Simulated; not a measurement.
Input file for the program:

Input:
```yaml
crystal:
  lattice:
    - [5.878760259, 0.0, 0.0]
    - [0.0, 3.14076462, 0.0]
    - [0.0, 0.0, 5.1948179682]
  atoms:
    - { symbol: Si, position: [0.1590374587, 0.25, 0.4049543135] }
    - { symbol: Si, position: [0.3409625413, 0.75, 0.9049543135] }
    - { symbol: Si, position: [0.8409625413, 0.75, 0.5950456865] }
    - { symbol: Si, position: [0.6590374587, 0.25, 0.0950456865] }
    - { symbol: C, position: [0.826740756, 0.25, 0.3941015381] }
    - { symbol: C, position: [0.673259244, 0.75, 0.8941015381] }
    - { symbol: C, position: [0.173259244, 0.75, 0.6058984619] }
    - { symbol: C, position: [0.326740756, 0.25, 0.1058984619] }
kpoints:
  mp_grid: { grid: [5, 9, 6] }
basis: { xc_grid: 2 }
hamiltonian:
  xc: pbe
  pseudopotentials: { kind: paw }
scf:
  occupations: { method: gaussian, width: 0.01 }
relax:
  f_tol: 0.01
  max_steps: 60
  cell: { stress_tol: 0.03 }
output: { eigenvalues: true }
```

Output (shortened):

```
Pseudopotential: Si, paw, valence charge 4
Pseudopotential: C, paw, valence charge 4
Functional definition: PBE
Crystal: 8 atoms, lattice volume = 95.916 Å³
Basis set: ecut = 420 eV, 1869 PW (Γ), exchange–correlation on 80×48×72 points (8 copies of the dense FFT grid, shifted against one another)
Bands: 24, of which v1, the nominal top of the filled ones, is band 16 counted from 1 (15 counted from 0)
Symmetry: 8 space group operations
Space group: Pnma (ITA 62), of the structure as read, at distance tolerance 4.6e-5 Å
k-points: 60 of 270
SCF iter   1: F=—  HF=-3547.143927 eV  |F-HF|=—  |Δ(HF+E_count)|=         —  Δρ=2.75e-3  dr2=4.64e-3  ethr=1.77e-3  ⟨swp⟩=6.7  Hψ=8367  notcnv=0
preconditioner: auto → none
SCF iter   2: F=—  HF=-3547.145828 eV  |F-HF|=—  |Δ(HF+E_count)|=   1.90e-3  Δρ=1.28e-3  dr2=9.61e-4  ethr=1.45e-5  ⟨swp⟩=2.4  Hψ=2943  notcnv=0  defer=185
SCF iter   3: F=—  HF=-3547.146595 eV  |F-HF|=—  |Δ(HF+E_count)|=   7.67e-4  Δρ=2.24e-4  dr2=5.30e-5  ethr=3.00e-6  ⟨swp⟩=2.2  Hψ=2304  notcnv=0  defer=185
SCF iter   4: F=—  HF=-3547.146587 eV  |F-HF|=—  |Δ(HF+E_count)|=   8.68e-6  Δρ=6.54e-5  dr2=2.89e-6  ethr=1.66e-7  ⟨swp⟩=2.0  Hψ=2182  notcnv=0  defer=185
SCF iter   5: F=—  HF=-3547.146589 eV  |F-HF|=—  |Δ(HF+E_count)|=   2.35e-6  Δρ=2.30e-5  dr2=4.24e-7  ethr=9.02e-9  ⟨swp⟩=2.0  Hψ=2213  notcnv=0  defer=185
SCF iter   6: F=-3547.146589 eV  HF=-3547.146589 eV  |F-HF|=8.13e-9  |Δ(HF+E_count)|=   7.28e-8  Δρ=7.85e-6  dr2=6.18e-8  ethr=3.13e-10  ⟨swp⟩=10.1  Hψ=7326  notcnv=0
SCF 1 converged in 6 iterations: F = -3547.146589 eV  dr2 = 6.18e-8
relax step   1: F+E_penalty+E_count = -3547.14658900 eV  Δ(F+E_penalty+E_count) = +0.000e0 eV  max|allowed force component| = 2.005e-3 eV/Å  Δτ_max = 0.0000 Å  P = +0.005 GPa  Ω = 95.916 Å³  (6 SCF iters, dr2 threshold 1.00e-7 eV, accepted)
Crystal: 8 atoms, lattice volume = 95.909 Å³
iter 1 solved again at ethr=1.54e-8 eV; its pass at ethr=3.10e-3 eV (dr2=4.92e-6 eV) is discarded
SCF iter   1: F=—  HF=-3547.146623 eV  |F-HF|=—  |Δ(HF+E_count)|=         —  Δρ=7.54e-5  dr2=4.97e-6  ethr=1.54e-8  ⟨swp⟩=2.1  Hψ=7768  notcnv=0
preconditioner: auto → none
SCF iter   2: F=—  HF=-3547.146610 eV  |F-HF|=—  |Δ(HF+E_count)|=   1.30e-5  Δρ=2.99e-5  dr2=4.91e-7  ethr=1.54e-8  ⟨swp⟩=2.0  Hψ=2162  notcnv=0
SCF iter   3: F=—  HF=-3547.146609 eV  |F-HF|=—  |Δ(HF+E_count)|=   1.61e-6  Δρ=9.27e-6  dr2=4.17e-8  ethr=1.53e-9  ⟨swp⟩=2.0  Hψ=2391  notcnv=0
SCF iter   4: F=-3547.146609 eV  HF=-3547.146609 eV  |F-HF|=1.09e-9  |Δ(HF+E_count)|=   2.34e-8  Δρ=2.00e-6  dr2=3.42e-9  ethr=1.24e-11  ⟨swp⟩=5.0  Hψ=5238  notcnv=0
SCF 2 converged in 4 iterations: F = -3547.146609 eV  dr2 = 3.42e-9
relax step   2: F+E_penalty+E_count = -3547.14660881 eV  Δ(F+E_penalty+E_count) = -1.981e-5 eV  max|allowed force component| = 2.464e-3 eV/Å  Δτ_max = 0.0004 Å  P = +0.002 GPa  Ω = 95.909 Å³  energy of the carried Pulay correction = +8.327e-6 eV  (4 SCF …
Crystal: 8 atoms, lattice volume = 95.909 Å³
iter 1 solved again at ethr=2.80e-7 eV; its pass at ethr=3.10e-3 eV (dr2=8.97e-5 eV) is discarded
SCF iter   1: F=—  HF=-3547.146624 eV  |F-HF|=—  |Δ(HF+E_count)|=         —  Δρ=6.49e-6  dr2=2.09e-8  ethr=2.80e-7  ⟨swp⟩=3.2  Hψ=12666  notcnv=0
preconditioner: auto → none
SCF iter   2: F=—  HF=-3547.146612 eV  |F-HF|=—  |Δ(HF+E_count)|=   1.12e-5  Δρ=3.60e-6  dr2=9.55e-9  ethr=6.53e-11  ⟨swp⟩=3.0  Hψ=3291  notcnv=0
SCF iter   3: F=—  HF=-3547.146612 eV  |F-HF|=—  |Δ(HF+E_count)|=   1.37e-9  Δρ=2.31e-6  dr2=2.78e-9  ethr=2.98e-11  ⟨swp⟩=1.2  Hψ=1529  notcnv=0
SCF iter   4: F=—  HF=-3547.146612 eV  |F-HF|=—  |Δ(HF+E_count)|=   5.36e-9  Δρ=6.71e-7  dr2=1.89e-10  ethr=8.70e-12  ⟨swp⟩=2.2  Hψ=2368  notcnv=0
SCF iter   5: F=-3547.146612 eV  HF=-3547.146612 eV  |F-HF|=1.82e-12  |Δ(HF+E_count)|=  4.76e-10  Δρ=8.39e-8  dr2=3.43e-12  ethr=1.00e-12  ⟨swp⟩=4.6  Hψ=6810  notcnv=0
SCF 3 converged in 5 iterations: F = -3547.146612 eV  dr2 = 3.43e-12
relax step   3: F+E_penalty+E_count = -3547.14661248 eV  Δ(F+E_penalty+E_count) = -3.674e-6 eV  max|allowed force component| = 2.513e-3 eV/Å  Δτ_max = 0.0000 Å  P = +0.002 GPa  Ω = 95.909 Å³  stress off target by 6.26e-3 GPa  SCF on the basis re-selected at …
basis re-selected at this cell: Δ(F+E_penalty+E_count) = -3.674e-6 eV, ΔP = +0.000 GPa vs the last step
the relaxation is at rest under the 8 symmetry operations that the run kept from its start: a minimum is not shown …
SCF converged after 5 iterations
Stability not checked: this state was not tested for a lower state beside it, because too few of the mixer's solves of this state at the end of the SCF gave a …
Free energy (F): -3547.146612 eV
Harris-Foulkes:  -3547.146612 eV  (|F-HF|=1.82e-12)
Internal energy: -3547.146612 eV  (E = F + TS)
E sigma→0 (E₀):  -3547.146612 eV
Fermi energy:    8.880699 eV
--- Per-component energies (eV) ---
  E_band       = 54.812409
  E_kinetic    = 539.513133
  E_local      = -631.580086  (includes V_loc(G=0)·N_el)
  E_nonlocal   = 206.375598
  E_hartree    = 205.888124
  E_xc         = -420.103786
  E_vxc        = -434.815320  (∫ρ·V_xc dr)
  E_paw        = -2447.949984  (= ΣΔE_a)
  E_vpaw       = -36.457205  (= ΣTr[D̂ρ^β])
  E_aug_tail   = 0.000051  (compensation charges beyond the density's cutoff)
  E_ewald      = -999.289661
  E_smearing   =  0.000000  (= −TS)
  E_closure    =  0.000000  (closes the sum)
  Σ components = -3547.146612   (vs F -3547.146612, Δ=0.00e0)
  [band-id]    e_kinetic+e_local+e_nonlocal+2·e_hartree+e_vxc+e_vpaw+e_augmentation_tail = 54.812419   (vs E_band 54.812409, Δ=9.65e-6)
--- Forces (eV/Å), atoms counted from 1 ---
  atom   1  Si     0.00063372     0.00000000     0.00044928
  atom   2  Si    -0.00063372     0.00000000     0.00044928
  atom   3  Si    -0.00063372     0.00000000    -0.00044928
  atom   4  Si     0.00063372     0.00000000    -0.00044928
  atom   5  C     -0.00251311     0.00000000     0.00099833
  atom   6  C      0.00251311     0.00000000     0.00099833
  atom   7  C      0.00251311     0.00000000    -0.00099833
  atom   8  C     -0.00251311     0.00000000    -0.00099833
  max |Σ_I F_I| component: 6.94e-18 eV/Å
--- Stress (GPa, compression-positive) ---
       -0.003298       0.000000       0.000000
        0.000000       0.002444       0.000000
        0.000000       0.000000       0.006255
  P = ⅓ Tr σ = 0.0018 GPa (0.018 kbar)
--- Band table (eV; the first three rows and the last of 60) ---
  k-point 0: bands = ["-7.6161", "-5.5813", "-4.4745", "-2.6509", "0.3864", "0.5482", "2.1611", "2.5355", "3.3887", "4.0118", "5.4268", "6.2325", "6.6268", "7.0704", "7.4298", "7.5762", "10.6303", "12.0918", "12.4906", "12.6146", "12.7448", "14.4162", "14.6806", "14.8500"]
  k-point 1: bands = ["-7.5180", "-5.7876", "-4.3654", "-2.6980", "-0.3569", "1.5284", "1.6569", "2.8437", "4.0799", "4.0878", "5.3044", "6.2776", "6.3094", "7.0028", "7.1014", "7.4730", "10.6113", "11.9111", "12.6217", "12.7466", "12.7914", "14.0920", "14.3320", "15.3418"]
  k-point 2: bands = ["-7.2330", "-6.2651", "-4.0475", "-3.0208", "-0.5126", "0.6436", "2.9650", "3.7031", "4.3053", "4.9985", "5.0672", "5.4529", "6.1848", "6.5283", "6.7128", "7.1994", "10.6519", "11.4616", "12.6712", "13.1340", "13.2115", "13.6055", "14.5444", "15.0608"]
  k-point 59: bands = ["-4.4838", "-4.4838", "-3.5552", "-3.5552", "-0.3535", "-0.3535", "0.5089", "0.5089", "3.9486", "3.9486", "4.7455", "4.7455", "5.2924", "5.2924", "6.0079", "6.0079", "11.6574", "11.6574", "12.2163", "12.2163", "13.1177", "13.1177", "14.1109", "14.1109"]
--- Relaxed structure (2 steps of the walk, 2 accepted, 1 SCFs on fresh bases) ---
  F+E_penalty+E_count = -3547.14661248 eV   max|allowed force component| = 2.513e-3 eV/Å   (the final SCF, on the basis selected at the relaxed cell)
  cell:  # Å, volume = 95.9086 Å³
    - [5.876832398632203, 0.0, 0.0]
    - [0.0, 3.140740467374444, 0.0]
    - [0.0, 0.0, 5.19615473633049]
  atoms:
    - { symbol: Si, position: [0.15908696322905858, 0.24999999999999997, 0.4049705264700383] }
    - { symbol: Si, position: [0.3409130367709414, 0.7499999999999999, 0.9049705264700382] }
    - { symbol: Si, position: [0.8409130367709415, 0.7499999999999999, 0.5950294735299617] }
    - { symbol: Si, position: [0.6590869632290587, 0.24999999999999997, 0.09502947352996173] }
    - { symbol: C, position: [0.8266827867395943, 0.24999999999999997, 0.39412766848902403] }
    - { symbol: C, position: [0.6733172132604058, 0.7499999999999999, 0.8941276684890243] }
    - { symbol: C, position: [0.17331721326040575, 0.7499999999999999, 0.6058723315109759] }
    - { symbol: C, position: [0.32668278673959433, 0.24999999999999997, 0.10587233151097593] }
```

Cost: very roughly 24 core-seconds on shared cores.

The start of the workflow was typed in or built on a structure type; neither database checked (COD, Materials Project) lists it. It is not the phase usual at ambient conditions (space group No. 186, 216). The cell was relaxed with PBE under the symmetry of its start; whether a distortion lowers the energy is not shown.

Potentials: the later of the program's two PAW sets.

The program is a plane-wave DFT code.
